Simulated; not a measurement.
Input file for the program:

Input:
```yaml
crystal:
  lattice:
    - [0.0, 3.7783306195, 3.7783306195]
    - [3.7783306195, 0.0, 3.7783306195]
    - [3.7783306195, 3.7783306195, 0.0]
  atoms:
    - { symbol: Sc, position: [0.0, 0.0, 0.0] }
    - { symbol: Sc, position: [0.25, 0.25, 0.25] }
    - { symbol: Al, position: [0.625, 0.625, 0.625] }
    - { symbol: Al, position: [0.125, 0.625, 0.625] }
    - { symbol: Al, position: [0.625, 0.625, 0.125] }
    - { symbol: Al, position: [0.625, 0.125, 0.625] }
kpoints:
  mp_grid: { grid: [10, 10, 10] }
  band_path:
    path:
      - [[0.0, 0.0, 0.0], [0.5, 0.0, 0.5], [0.625, 0.25, 0.625]]  # Γ-X-U
      - [[0.375, 0.375, 0.75], [0.0, 0.0, 0.0], [0.5, 0.5, 0.5], [0.5, 0.25, 0.75], [0.5, 0.0, 0.5]]  # K-Γ-L-W-X
    npoints: 18
hamiltonian:
  xc: r2scan
  pseudopotentials: { kind: paw }
scf:
  n_extra_bands: 12
  convergence: { dr2_threshold: 0.0000000001 }
  occupations: { method: gaussian, width: 0.1 }
checkpoint: { write: metal.run }
output:
  forces: true
  stress: true
  eigenvalues: true
  cutoff_correction: 700 eV
  dos:
    e_range: [-15.0, 12.0]
    de: 0.05
    nscf_kmesh: { grid: [14, 14, 14] }
    projected: { site_lists: { cell: [Al, Sc] } }
```

Output (shortened):

```
Pseudopotential: Sc, paw, valence charge 11
Pseudopotential: Al, paw, valence charge 3
Functional definition: r2SCAN
Crystal: 6 atoms, lattice volume = 107.877 Å³
Basis set: ecut = 500 eV, 2733 PW (Γ), exchange–correlation on 160×160×160 points (64 copies of the dense FFT grid, shifted against one another)
Bands: 29, of which v1, the nominal top of the filled ones, is band 17 counted from 1 (16 counted from 0)
Symmetry: 48 space group operations
Space group: Fd-3m (ITA 227), of the structure as read, at distance tolerance 4.8e-5 Å
k-points: 47 of 1000
SCF iter   1: F=—  HF=-6446.008628 eV  |F-HF|=—  |Δ(HF+E_count)|=         —  Δρ=9.36e-3  dr2=1.34e-1  dr2_τ=3.08e-2  ethr=1.77e-3  ⟨swp⟩=6.2  Hψ=6903  notcnv=0  defer=9
preconditioner: auto → Kerker (q_TF=auto, 2.251 Å⁻¹)
SCF iter   2: F=—  HF=-6446.060723 eV  |F-HF|=—  |Δ(HF+E_count)|=   5.21e-2  Δρ=3.05e-3  dr2=1.20e-2  dr2_τ=1.08e-3  ethr=3.94e-4  ⟨swp⟩=3.0  Hψ=2837  notcnv=0  defer=190
SCF iter   3: F=—  HF=-6446.059440 eV  |F-HF|=—  |Δ(HF+E_count)|=   1.28e-3  Δρ=1.21e-3  dr2=1.31e-3  dr2_τ=9.78e-5  ethr=3.54e-5  ⟨swp⟩=2.5  Hψ=1673  notcnv=0  defer=190
SCF iter   4: F=—  HF=-6446.059718 eV  |F-HF|=—  |Δ(HF+E_count)|=   2.78e-4  Δρ=2.75e-4  dr2=8.54e-5  dr2_τ=8.21e-7  ethr=3.86e-6  ⟨swp⟩=2.0  Hψ=1883  notcnv=0  defer=190
SCF iter   5: F=—  HF=-6446.059711 eV  |F-HF|=—  |Δ(HF+E_count)|=   6.49e-6  Δρ=3.56e-5  dr2=6.75e-7  dr2_τ=8.94e-8  ethr=2.51e-7  ⟨swp⟩=2.9  Hψ=1892  notcnv=0  defer=190
SCF iter   6: F=—  HF=-6446.059713 eV  |F-HF|=—  |Δ(HF+E_count)|=   1.68e-6  Δρ=6.72e-6  dr2=7.96e-8  dr2_τ=1.19e-9  ethr=1.99e-9  ⟨swp⟩=2.9  Hψ=2041  notcnv=0  defer=190
SCF iter   7: F=—  HF=-6446.059713 eV  |F-HF|=—  |Δ(HF+E_count)|=  1.80e-10  Δρ=1.03e-6  dr2=1.62e-9  dr2_τ=1.73e-10  ethr=2.34e-10  ⟨swp⟩=2.1  Hψ=1388  notcnv=0  defer=190
SCF iter   8: F=-6446.059713 eV  HF=-6446.059713 eV  |F-HF|=7.28e-12  |Δ(HF+E_count)|=  1.66e-10  Δρ=1.65e-7  dr2=2.70e-11  dr2_τ=5.05e-13  ethr=1.00e-12  ⟨swp⟩=9.1  Hψ=5865  notcnv=0
SCF 1 converged in 8 iterations: F = -6446.059713 eV  dr2 = 2.70e-11
NSCF: frozen V_eff on 110 k-points
NSCF: frozen V_eff on 104 k-points
SCF converged after 8 iterations
Free energy (F): -6446.059713 eV
Harris-Foulkes:  -6446.059713 eV  (|F-HF|=7.28e-12)
Internal energy: -6446.043770 eV  (E = F + TS)
E sigma→0 (E₀):  -6446.051742 eV
Entropy (-TS):   -0.015943 eV (-2.657 meV/atom)
Estimated correction to a cutoff of 700 eV: -0.005958 eV
Fermi energy:    9.078642 eV
--- Per-component energies (eV) ---
  E_band       = -313.384037
  E_kinetic    = 617.555048
  E_local      = -1942.272230  (includes V_loc(G=0)·N_el)
  E_nonlocal   = 202.248846
  E_hartree    = 726.790309
  E_xc         = -349.553068
  E_vxc        = -410.266434  (∫ρ·V_xc dr)
  E_paw        = -3821.352151  (= ΣΔE_a)
  E_vpaw       = -257.425803  (= ΣTr[D̂ρ^β])
  E_aug_tail   = 0.000007  (compensation charges beyond the density's cutoff)
  E_vtau       = 23.195757  (kinetic-family band-sum trace: ∫τ·v_τ [+ j·A + Jᵃ·Aᵃ] dr)
  E_ewald      = -1878.743115
  E_core_change = -0.717416  (= ΣΔE_core)
  E_smearing   = -0.015943  (= −TS)
  E_closure    = 0.000000  (closes the sum)
  Σ components = -6446.059713   (vs F -6446.059713, Δ=0.00e0)
  [band-id]    e_kinetic+e_local+e_nonlocal+2·e_hartree+e_vxc+e_vpaw+e_augmentation_tail+e_vtau = -313.384191   (vs E_band -313.384037, Δ=-1.54e-4)
--- Forces (eV/Å), atoms counted from 1 ---
  atom   1  Sc     0.00000000     0.00000000     0.00000000
  atom   2  Sc     0.00000000     0.00000000     0.00000000
  atom   3  Al     0.00000000     0.00000000     0.00000000
  atom   4  Al     0.00000000     0.00000000     0.00000000
  atom   5  Al     0.00000000     0.00000000     0.00000000
  atom   6  Al     0.00000000     0.00000000     0.00000000
  max |Σ_I F_I| component: 4.63e-18 eV/Å
--- Stress (GPa, compression-positive) ---
        0.000078       0.000000       0.000000
        0.000000       0.000078       0.000000
        0.000000       0.000000       0.000078
  P = ⅓ Tr σ = 0.0001 GPa (0.001 kbar)
--- Band table (eV; the first three rows and the last of 47) ---
  k-point 0: bands = ["-42.4492", "-42.4089", "-20.1405", "-20.1405", "-20.1405", "-20.0310", "-20.0310", "-20.0310", "-1.1959", "4.7706", "6.3019", "6.3019", "6.3019", "6.5725", "6.5725", "6.5725", "7.2518", "7.2518", "9.4935", "11.2979", "11.2979", …
  k-point 1: bands = ["-42.4485", "-42.4097", "-20.1418", "-20.1418", "-20.1405", "-20.0314", "-20.0297", "-20.0297", "-1.1182", "4.4221", "5.7953", "6.0559", "6.0559", "6.6900", "6.6900", "7.3002", "7.4630", "7.4630", "9.7948", "11.0721", "11.3152", …
  k-point 2: bands = ["-42.4464", "-42.4117", "-20.1453", "-20.1453", "-20.1407", "-20.0323", "-20.0263", "-20.0263", "-0.8900", "3.6213", "5.4428", "5.7234", "5.7234", "6.7961", "6.7961", "7.9148", "7.9148", "8.1755", "10.3122", "10.7448", "11.3681", …
  k-point 46: bands = ["-42.4291", "-42.4291", "-20.1678", "-20.1678", "-20.0872", "-20.0872", "-20.0057", "-20.0057", "1.1260", "1.1260", "3.7997", "3.7997", "6.8787", "6.8787", "7.8951", "7.8951", "9.5777", "9.5777", "10.1931", "10.1931", "11.1094", …
```

Cost: around 50 core-seconds (rough) on shared cores.

The workflow started from a Materials Project entry (that database holds measured and hypothetical structures alike); the Crystallography Open Database copy checked does not list it. Its standing as an ambient phase is unchecked. The cell was relaxed with r²SCAN under the symmetry of its start; its stability against distortions is not shown here. No spin polarisation was allowed.

Potentials: the later of the program's two PAW sets.

The program is a plane-wave DFT code.
